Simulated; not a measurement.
The relaxed structure here is a generated cell of HgTe: the first start was made by placing the elements on the sites of a structure type, and the end was not matched to a known phase here, so it may be hypothetical. Known forms of HgTe include space group No. 216.

One stationary structure of HgTe. Space group P6₃/mmc (No. 194), NiAs type. All values below come from r2SCAN (plane waves to 500 eV, PAW, scalar-relativistic).

Space group P6₃/mmc (No. 194); a = b = 4.248 Å, c = 7.364 Å, α = β = 90.00°, γ = 120.00°

```csv
atom,site,symmetry,x,y,z
Hg,2a,-3m.,0.0000,0.0000,0.0000
Te,2c,-6m2,0.3333,0.6667,0.2500
```

- Volume per atom: 28.77 Å³
- Band gap: zero (metallic)
- Density of states at the Fermi level: about 0.43 states/eV/atom (0.05 eV Fermi–Dirac broadening, 13×13×7 k-mesh)
- Shortest distances: Hg–Te 3.07 Å
- k-mesh: 13×13×7

Band energies at high-symmetry points (eV from the Fermi level; labels of this space group; no spin-orbit coupling), from −5 eV up to 5.0 eV:

```csv
point,energies
Γ,-1.12 -0.99 -0.67 -0.67 0.33 0.33 3.27 4.82
M,-3.91 -3.25 -3.17 -2.14 0.19 1.06 2.05 3.21 4.38
K,-3.21 -2.47 -2.26 -2.26 -2.02 -2.02 3.76
A,-4.39 -4.39 -0.16 -0.16 -0.16 -0.16 2.15 2.15
L,-1.36 -1.36 -1.17 -1.17 -0.06 -0.06 4.78 4.78
H,-3.42 -3.42 -0.26 -0.26 1.01 1.01 3.38 3.38
```

No spin polarisation in the result.

The run could not lose the symmetry of its start, so the end can be a saddle point.

All atoms sit on sites fixed by symmetry, so only the cell could relax.
